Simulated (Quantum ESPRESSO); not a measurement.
```xyz
12
Lattice="4.9756 0.0000 0.0000 0.0000 4.9756 0.0000 0.0000 0.0000 6.9009" Properties=species:S:1:pos:R:3 pbc="T T T"
Si     0.9789     0.9789     0.0000
Si     1.5088     3.4667     5.1757
Si     3.9966     3.9966     3.4504
Si     3.4667     1.5088     1.7252
O      3.0371     3.6732     4.7067
O      3.7902     0.5493     2.9815
O      1.9385     1.3024     1.2562
O      1.1854     4.4263     6.4319
O      0.5493     3.7902     3.9194
O      1.3024     1.9385     5.6447
O      4.4263     1.1854     0.4690
O      3.6732     3.0371     2.1942
```
The geometry is a computed Materials Project entry, not a measured one. It is SiO2 in P4₃2₁2. Stability against distortions was not tested. Forces on the atoms reach 0.12 eV/Å at this level.

A lattice sum over point charges, one formal value an element (Si +4, O -2), with no Sternheimer factor, costs far less than a self-consistent run. Taken along the main axis of each site's self-consistent tensor, it gives:

```json
[
 {"site": "O (atoms 5, 6, 7, 8, 9, 10, …)", "V along that axis, point charges (a.u.)": "0.421"}
]
```

How do the values of PBE PAW (JTH datasets; density from pw.x of a modified build of Quantum ESPRESSO, gradients reconstructed from it by a script) compare?


```tsv
site	Vzz, PAW (a.u.)	PAW over point charges
O	0.926	2.2
```
  Cores are frozen. Against all-electron runs on small test molecules, this scheme's |Vzz| missed by −6 % on Si, −2 to +6 % on O. Where η passes 0.9 the sign of Vzz means little.
